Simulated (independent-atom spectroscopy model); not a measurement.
# Angle-resolved photoemission from 1.8 nm Ir on Al₂O₃

Simulated: angle-resolved photoelectron peak ratio of a uniform film on a substrate, with effective attenuation lengths from TPP-2M inelastic mean free paths (nominal band gaps) corrected for elastic scattering by the single-scattering albedo, Dirac-Hartree-Slater cross sections, magic-angle geometry in the dipole approximation. Angles are from the surface normal. Film Ir (22.12 g/cm³) on Al₂O₃ (3.95 g/cm³), photon energy 5414.7 eV, peaks Ir 3d5/2 (film) and Al 1s (substrate).

Attenuation lengths: 2.40 nm for the film peak in the film, 2.71 nm for the substrate peak in the film and 6.94 nm in the substrate.

The ratio is R = R∞·[1 − exp(−d/(L_f cos θ))]/exp(−d/(L_s cos θ)), with L_f and L_s the first two lengths and R∞ = 3.083 the ratio of the bulk signals, which holds the third.

| emission angle (°) | film/substrate ratio |
| --- | --- |
| 0 | 3.16 |
| 10 | 3.22 |
| 20 | 3.44 |
| 30 | 3.85 |
| 40 | 4.58 |
| 45 | 5.16 |
| 50 | 5.97 |
| 55 | 7.16 |
